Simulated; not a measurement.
The relaxed structure here is a generated cell of TiAl: the first start was made by placing the elements on the sites of a structure type, and the end was not matched to a known phase here, so it may be hypothetical. Known forms of TiAl include space group No. 123.

A relaxed structure of TiAl. All values below come from PBEsol (plane waves to 420 eV, PAW, scalar-relativistic).

```cif
data_Al4Ti4
_chemical_formula_sum 'Ti4 Al4'
_space_group_name_H-M_alt 'P 1'
_space_group_IT_number 1
_cell_length_a 5.09585
_cell_length_b 5.09585
_cell_length_c 5.09585
_cell_angle_alpha 90.000
_cell_angle_beta 90.000
_cell_angle_gamma 90.000
loop_
_space_group_symop_operation_xyz
  'x, y, z'
loop_
_atom_site_label
_atom_site_type_symbol
_atom_site_fract_x
_atom_site_fract_y
_atom_site_fract_z
_atom_site_occupancy
Ti1 Ti 0.84358 0.84358 0.84358 1
Ti2 Ti 0.34358 0.65642 0.15642 1
Ti3 Ti 0.15642 0.34358 0.65642 1
Ti4 Ti 0.65642 0.15642 0.34358 1
Al1 Al 0.15565 0.15565 0.15565 1
Al2 Al 0.65565 0.34435 0.84435 1
Al3 Al 0.84435 0.65565 0.34435 1
Al4 Al 0.34435 0.84435 0.65565 1
```

**Question.** Find the space group and the Wyckoff positions (tolerance 0.01 Å).

**Answer.** Space group P2₁3 (No. 198); a = 5.0959 Å, b = 5.0959 Å, c = 5.0959 Å, α = 90.00°, β = 90.00°, γ = 90.00°

| atom | site | symmetry | x | y | z |
|---|---|---|---|---|---|
| Ti | 4a | .3. | 0.8436 | 0.8436 | 0.8436 |
| Al | 4a | .3. | 0.1556 | 0.1556 | 0.1556 |

This is the AFLOW prototype AB_cP8_198_a_a (B20, as in FeSi).

**Question.** Give the shortest distances between elements (the closest pairs, up to four, under 3.6 Å).

**Answer.** Al–Ti 2.72 Å; Al–Al 3.15 Å; Ti–Ti 3.15 Å.

| Quantity | Value |
|---|---|
| Volume per atom | 16.54 Å³ |
| Density | 3.76 g/cm³ |
| Band gap | zero (metallic) |
| Density of states at the Fermi level | about 0.77 states/eV/atom (0.05 eV Fermi–Dirac broadening, 9×9×9 k-mesh) |

No spin polarisation in the result.

The run could not lose the symmetry of its start, so the end can be a saddle point.
